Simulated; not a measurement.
CdI$_{2}$:
Space group P-3m1 (No. 164); a = 4.163 Å, b = 4.163 Å, c = 26.628 Å, α = 90.00°, β = 90.00°, γ = 120.00°

```tsv
atom	site	symmetry	x	y	z
Cd	1a	-3m.	0.0000	0.0000	0.0000
Cd	2d	3m.	0.3333	0.6667	0.2501
Cd	1b	-3m.	0.0000	0.0000	0.5000
I	2c	3m.	0.0000	0.0000	0.3136
I	2d	3m.	0.6667	0.3333	0.4365
I	2d	3m.	0.6667	0.3333	0.1865
I	2d	3m.	0.3333	0.6667	0.0635
```

Relaxed at zero pressure with LDA (plane waves, PAW).

Task: The volume is lowered by 9 % and shape and atoms relax at that volume. What pressure results, and how do the axes share the change?

Result: 2.8 GPa; a -2.4 %, b -2.4 %, c -4.6 %; the energy rises by 23 meV/atom.

Task: The gap sampled on the k-mesh is 2.04 eV before. And after?

Result: 1.85 eV.

Task: Give the new structure.

Result: 
Space group P-3m1 (No. 164); a = 4.0652 Å, b = 4.0652 Å, c = 25.4158 Å, α = 90.00°, β = 90.00°, γ = 120.00°

```
atom  site  symmetry       x       y       z
----  ----  --------  ------  ------  ------
Cd      1a      -3m.  0.0000  0.0000  0.0000
Cd      2d       3m.  0.3333  0.6667  0.2501
Cd      1b      -3m.  0.0000  0.0000  0.5000
I       2c       3m.  0.0000  0.0000  0.3170
I       2d       3m.  0.6667  0.3333  0.4330
I       2d       3m.  0.6667  0.3333  0.1831
I       2d       3m.  0.3333  0.6667  0.0669
```

The phase is kept; no other phase was compared at this pressure.

The workflow started from a Materials Project entry (that database holds measured and hypothetical structures alike); the Crystallography Open Database files this formula in space group No. 164, but the cells were not matched. Its standing as an ambient phase is unchecked. The cell was relaxed with LDA under the symmetry of its start; whether a distortion lowers the energy is not shown. A crystal of weakly bound layers computed without a dispersion correction: the cell and the soft elastic constants depend strongly on that. Scalar-relativistic: spin–orbit coupling is off unless named, which matters more the heavier the elements.

Potentials: the later of the program's two PAW sets.
